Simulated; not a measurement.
Unnamed-code input:

Unnamed-code input:
```yaml
crystal:
  lattice:
    - [0.0, 2.3130946263, 2.3130946263]
    - [2.3130946263, 0.0, 2.3130946263]
    - [2.3130946263, 2.3130946263, 0.0]
  atoms:
    - { symbol: Li, position: [0.75, 0.75, 0.75] }
    - { symbol: Li, position: [0.25, 0.25, 0.25] }
    - { symbol: O, position: [0.0, 0.0, 0.0] }
kpoints:
  mp_grid: { grid: [10, 10, 10] }
basis: { xc_grid: 2 }
hamiltonian:
  xc: pbe
  pseudopotentials: { kind: paw }
scf:
  occupations: { method: gaussian, width: 0.01 }
relax:
  f_tol: 0.01
  max_steps: 60
  cell: { stress_tol: 0.03 }
output: { eigenvalues: true }
```

Output (shortened):

```
Relaxation: its limit of steps is 60 (relax.max_steps)
Pseudopotentials: kind: paw
Pseudopotential: Li, paw, valence charge 3
Pseudopotential: O, paw, valence charge 6
Functional definition: PBE
Crystal: 3 atoms, lattice volume = 24.752 Å³
Basis set: ecut = 420 eV, 531 PW (Γ), exchange–correlation on 48×48×48 points (8 copies of the dense FFT grid, shifted against one another)
Bands: 10, of which v1, the nominal top of the filled ones, is band 6 counted from 1 (5 counted from 0)
Symmetry: 48 space group operations
Space group: Fm-3m (ITA 225), of the structure as read, at distance tolerance 2.9e-5 Å
k-points: 47 of 1000
Initial wavefunctions: pseudopotential atomic-orbital guess
Eigensolver: davidson
Functional: x = pbe(κ = 0.804, μ = 0.2195149727645171), c = pbe(β = 0.06672455060314922)
SCF iter   1: F=—  HF=-979.862814 eV  |F-HF|=—  |Δ(HF+E_count)|=         —  Δρ=4.96e-4  dr2=1.05e-5  ethr=1.77e-3  ⟨swp⟩=5.8  Hψ=2695  notcnv=0
all-band conjugate gradients solve this SCF's bands
preconditioner: auto → none
SCF iter   2: F=—  HF=-979.862799 eV  |F-HF|=—  |Δ(HF+E_count)|=   1.50e-5  Δρ=5.79e-4  dr2=6.46e-5  ethr=8.74e-8  ⟨swp⟩=2.3  Hψ=1305  notcnv=0
SCF iter   3: F=—  HF=-979.862805 eV  |F-HF|=—  |Δ(HF+E_count)|=   5.90e-6  Δρ=2.57e-4  dr2=1.27e-5  ethr=8.74e-8  ⟨swp⟩=2.0  Hψ=658  notcnv=0
SCF iter   4: F=—  HF=-979.862812 eV  |F-HF|=—  |Δ(HF+E_count)|=   7.01e-6  Δρ=4.03e-5  dr2=1.81e-7  ethr=8.74e-8  ⟨swp⟩=2.0  Hψ=658  notcnv=0
iter 5 did not close the SCF: its close was put off for the readings that it lacked (scf_convergence_deferred on its scf_iter line)
SCF iter   5: F=-979.862812 eV  HF=-979.862812 eV  |F-HF|=1.26e-8  |Δ(HF+E_count)|=   2.40e-8  Δρ=9.73e-6  dr2=1.70e-8  ethr=1.50e-9  ⟨swp⟩=2.1  Hψ=586  notcnv=0
SCF iter   6: F=-979.862812 eV  HF=-979.862812 eV  |F-HF|=1.33e-9  |Δ(HF+E_count)|=   3.20e-9  Δρ=2.93e-6  dr2=1.71e-9  ethr=1.42e-10  ⟨swp⟩=2.0  Hψ=1317  notcnv=0
SCF 1 converged in 6 iterations: F = -979.862812 eV  dr2 = 1.71e-9
relax step   1: F+E_penalty+E_count = -979.86281195 eV  Δ(F+E_penalty+E_count) = +0.000e0 eV  max|allowed force component| = 7.710e-18 eV/Å  Δτ_max = 0.0000 Å  P = -0.003 GPa  Ω = 24.752 Å³  (6 SCF iters, dr2 threshold 1.00e-7 eV, accepted)
Crystal: 3 atoms, lattice volume = 24.752 Å³
Initial density: handed on by an earlier stage of this run
Initial wavefunctions: pseudopotential atomic-orbital guess (no wavefunctions were taken with the density)
iter 1 solved again at ethr=4.48e-7 eV; its pass at ethr=3.10e-3 eV (dr2=5.37e-5 eV) is discarded
SCF iter   1: F=—  HF=-979.862806 eV  |F-HF|=—  |Δ(HF+E_count)|=         —  Δρ=5.54e-6  dr2=3.26e-9  ethr=4.48e-7  ⟨swp⟩=2.0  Hψ=3697  notcnv=0
preconditioner: auto → none
SCF iter   2: F=—  HF=-979.862812 eV  |F-HF|=—  |Δ(HF+E_count)|=   5.62e-6  Δρ=6.13e-6  dr2=6.43e-9  ethr=2.71e-11  ⟨swp⟩=2.9  Hψ=987  notcnv=0
SCF iter   3: F=—  HF=-979.862812 eV  |F-HF|=—  |Δ(HF+E_count)|=  4.35e-10  Δρ=4.04e-6  dr2=2.78e-9  ethr=2.71e-11  ⟨swp⟩=1.0  Hψ=470  notcnv=0
SCF iter   4: F=—  HF=-979.862812 eV  |F-HF|=—  |Δ(HF+E_count)|=  1.58e-11  Δρ=1.17e-6  dr2=2.08e-10  ethr=2.32e-11  ⟨swp⟩=1.6  Hψ=548  notcnv=0
SCF iter   5: F=—  HF=-979.862812 eV  |F-HF|=—  |Δ(HF+E_count)|=  7.51e-11  Δρ=4.75e-7  dr2=3.36e-11  ethr=1.74e-12  ⟨swp⟩=1.3  Hψ=500  notcnv=0
SCF iter   6: F=-979.862812 eV  HF=-979.862812 eV  |F-HF|=9.09e-13  |Δ(HF+E_count)|=  9.78e-12  Δρ=2.08e-7  dr2=6.40e-12  ethr=1.00e-12  ⟨swp⟩=4.0  Hψ=1480  notcnv=0
SCF 2 converged in 6 iterations: F = -979.862812 eV  dr2 = 6.40e-12
relax step   2: F+E_penalty+E_count = -979.86281195 eV  Δ(F+E_penalty+E_count) = -9.347e-10 eV  max|allowed force component| = 3.469e-17 eV/Å  Δτ_max = 0.0000 Å  P = -0.003 GPa  Ω = 24.752 Å³  stress off target by 3.07e-3 GPa  SCF on the basis re-selected at this cell (its energy is not comparable with the rows above)  (6 SCF iters)
basis re-selected at this cell: Δ(F+E_penalty+E_count) = -9.347e-10 eV, ΔP = +0.000 GPa vs the last step
the relaxation is at rest under the 48 symmetry operations that the run kept from its start: a minimum is not shown …
SCF converged after 6 iterations
Free energy (F): -979.862812 eV
Harris-Foulkes:  -979.862812 eV  (|F-HF|=9.09e-13)
Internal energy: -979.862812 eV  (E = F + TS)
E sigma→0 (E₀):  -979.862812 eV
Fermi energy:    5.392538 eV
--- Per-component energies (eV) ---
  E_band       = -174.071953
  E_kinetic    = 222.556007
  E_local      = -569.106009  (includes V_loc(G=0)·N_el)
  E_nonlocal   = -18.099024
  E_hartree    = 188.233108
  E_xc         = -97.534451
  E_vxc        = -124.818570  (∫ρ·V_xc dr)
  E_paw        = -200.209467  (= ΣΔE_a)
  E_vpaw       = -61.073139  (= ΣTr[D̂ρ^β])
  E_aug_tail   = 0.002613  (compensation charges beyond the density's cutoff)
  E_ewald      = -505.705590
  E_smearing   =  0.000000  (= −TS)
  E_closure    = 0.000000  (closes the sum)
  Σ components = -979.862812   (vs F -979.862812, Δ=0.00e0)
  [band-id]    e_kinetic+e_local+e_nonlocal+2·e_hartree+e_vxc+e_vpaw+e_augmentation_tail = -174.071906   (vs E_band -174.071953, Δ=4.71e-5)
--- Forces (eV/Å), atoms counted from 1 ---
  atom   1  Li     0.00000000     0.00000000     0.00000000
  atom   2  Li     0.00000000     0.00000000     0.00000000
  atom   3  O      0.00000000     0.00000000     0.00000000
  max |Σ_I F_I| component: 1.02e-16 eV/Å
--- Stress (GPa, compression-positive) ---
       -0.003072       0.000000       0.000000
        0.000000      -0.003072       0.000000
        0.000000       0.000000      -0.003072
  P = ⅓ Tr σ = -0.0031 GPa (-0.031 kbar)
  The stress holds the Pulay correction. Without it, at fixed plane waves, as pw.x and ABINIT print it: P = -0.4797 GPa
  The stress includes an estimate of the error left by incomplete SCF convergence (largest component -0.0001 GPa).
--- Band table (eV; the first three rows and the last of 47) ---
  k-point 0: bands = ["-40.0639", "-39.7388", "-12.5342", "2.9008", "2.9008", "2.9008", "8.1355", "14.8200", "14.8200", "14.8200"]
  k-point 1: bands = ["-40.0547", "-39.7456", "-12.5149", "2.5624", "2.8543", "2.8543", "8.4115", "14.8356", "14.9647", "14.9647"]
  k-point 2: bands = ["-40.0283", "-39.7656", "-12.4625", "1.7835", "2.7369", "2.7369", "9.1069", "14.7534", "15.2333", "15.2333"]
  k-point 46: bands = ["-39.9002", "-39.8675", "-12.2550", "1.1307", "1.3845", "1.4533", "9.7528", "13.6782", "16.7824", "17.1403"]
  band table: 10 of 10 bands, residual norms ≤ 1.0e-3 eV
--- Relaxed structure (1 steps of the walk, 1 accepted, 1 SCFs on fresh bases) ---
  F+E_penalty+E_count = -979.86281195 eV   max|allowed force component| = 3.469e-17 eV/Å   (the final SCF, on the basis selected at the relaxed cell)
to start a new deck from the relaxed geometry:
  cell:  # Å, volume = 24.7520 Å³
    - [0.0, 2.3130946263, 2.3130946263]
    - [2.3130946263, 0.0, 2.3130946263]
    - [2.3130946263, 2.3130946263, 0.0]
  atoms:
    - { symbol: Li, position: [0.75, 0.75, 0.75] }
    - { symbol: Li, position: [0.25, 0.25, 0.25] }
    - { symbol: O, position: [0.0, 0.0, 0.0] }
```

Cost: around 1.7 core-seconds (rough) on shared cores.

The PBE relaxation kept the symmetry of its start.

Potentials: the later of the program's two PAW sets.

The unnamed code is a plane-wave DFT program.
